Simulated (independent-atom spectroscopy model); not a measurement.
# Neutron scattering length density of Ba₃Yb₄O₉

Material: Ba₃Yb₄O₉, density 7.912 g/cm³ (from a cell in the Crystallography Open Database). Calculated from tabulated bound coherent scattering lengths (real part) and cross sections, with absorption scaled as 1/v; nuclear scattering only.

Input settings:

```yaml
task: "neutron"
elements: ["Ba", "Yb", "O"]
counts: [3, 4, 9]
density: 7.912   # g/cm^3
wavelength: 2.36   # A
hydrogen: "none present"
```

Wavelength 2.36 Å.

| Item | Value |
| --- | --- |
| Scattering length density | 4.47 × 10⁻⁶ Å⁻² |
| Critical q | 0.0150 Å⁻¹ |
| Absorption coefficient | 0.714 cm⁻¹ |
| Incoherent coefficient | 0.0628 cm⁻¹ |
| N × coherent cross section (no crystal structure) | 0.479 cm⁻¹ |
| 1/e length, absorption and incoherent | 12.9 mm |
| X-ray scattering length density at Cu Kα (rₑNΣf₁, Henke) | 52.5 × 10⁻⁶ Å⁻² |
